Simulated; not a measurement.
# ZnCd2S3 and its competing phases

Theory: DFT PBE, scalar-relativistic, plane waves, PAW. Settings: cutoff 420 eV, Γ-centred meshes spaced at most about 0.3 Å⁻¹ (2π included), Gaussian smearing. No spin polarisation.

Energies over the elements count from the elements' standard structures at the same level, with no fitted energy shifts.

All energies are static (0 K, no zero-point motion). The reference form of S is held partly by dispersion forces, which this level lacks.

The competitors are the elements and 9 reference phases of this chemical system (from databases or known types, among them Cd2S, CdS, CdS2, Zn3Cd, Zn3CdS4, ZnCd3S4, ZnCdS2, ZnS), relaxed at the same level; other known phases may be missing.

The candidate was reached from: Zn and Cd ordered on wurtzite sites.

```cif
data_structure
_symmetry_space_group_name_H-M 'P6_3mc'
_symmetry_Int_Tables_number 186
_cell_length_a 4.0671
_cell_length_b 4.0671
_cell_length_c 20.1225
_cell_angle_alpha 90.000
_cell_angle_beta 90.000
_cell_angle_gamma 120.000
_cell_volume 288.26
loop_
_atom_site_label
_atom_site_type_symbol
_atom_site_symmetry_multiplicity
_atom_site_Wyckoff_symbol
_atom_site_fract_x
_atom_site_fract_y
_atom_site_fract_z
_atom_site_occupancy
Zn1 Zn 2 b 0.33333 0.66667 0.00153 1
Cd1 Cd 2 b 0.33333 0.66667 0.33993 1
Cd2 Cd 2 b 0.33333 0.66667 0.66551 1
S1 S 2 b 0.33333 0.66667 0.11852 1
S2 S 2 b 0.33333 0.66667 0.46721 1
S3 S 2 b 0.33333 0.66667 0.79230 1
```

The lowest competing mixture at this composition:

```json
{"phase": "CdS", "space group": "P6_3mc (No. 186)", "source": "COD", "share of atoms": "0.6667", "ΔE_f (eV/atom)": "-0.660"}
{"phase": "ZnS", "space group": "F-43m (No. 216)", "source": "COD", "share of atoms": "0.3333", "ΔE_f (eV/atom)": "-0.822"}
```

Question: What are the hull's energy here, the candidate's formation energy and its margin?

Answer: The hull lies at -0.714 eV/atom, the weighted sum of the last column. The candidate has -0.685 eV/atom, which is 29 meV/atom above it. The candidate matches no cell in the subsets of the Crystallography Open Database and the Materials Project at hand. Such a margin is small enough for a metastable phase. Whether it is a true minimum wasn't tested by phonons.
